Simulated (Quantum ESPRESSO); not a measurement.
Electric field gradients in SiF₄ (changed cell)

```
CELL_PARAMETERS angstrom
     -2.64129     2.64129     2.64129
      2.64129    -2.64129     2.64129
      2.64129     2.64129    -2.64129
ATOMIC_POSITIONS crystal
  Si 0.00000 0.00000 0.00000
  F  0.00000 0.66624 0.00000
  F  0.33376 0.33376 0.33376
  F  0.66624 0.00000 0.00000
  F  0.00000 0.00000 0.66624
```
The cell was made here from a computed Materials Project entry: F2 and its equivalents moved by 0.04 Å along (0.58, -0.58, 0.58), space group kept. The parent is SiF4 in I-43m; whether this form has been observed was not checked. Stability against distortions was not tested.

Computed: field gradients by the PAW reconstruction of the field gradient on a scalar-relativistic PBE ground state (a modified build of Quantum ESPRESSO, JTH datasets), 22.5 Ha, k-mesh 6×6×6 through Γ.

```
site                  site symmetry  Vzz (a.u.)   η_Q  ∣C_Q∣ (MHz)
--------------------  -------------  ----------  ----  -----------
Si (atom 1)                    -43m           0     –            –
F (atoms 2, 3, 4, 5)             3m       1.072  0.00            –
```

Convention: |Vzz| is the largest principal value, η_Q = (Vxx − Vyy)/Vzz, |C_Q| = |eQVzz/h|. Cores are frozen. Against all-electron runs on small test molecules, this scheme's |Vzz| missed by −6 to +4 % (−29 % in KF) on F. The structure is static (0 K, no zero-point motion).
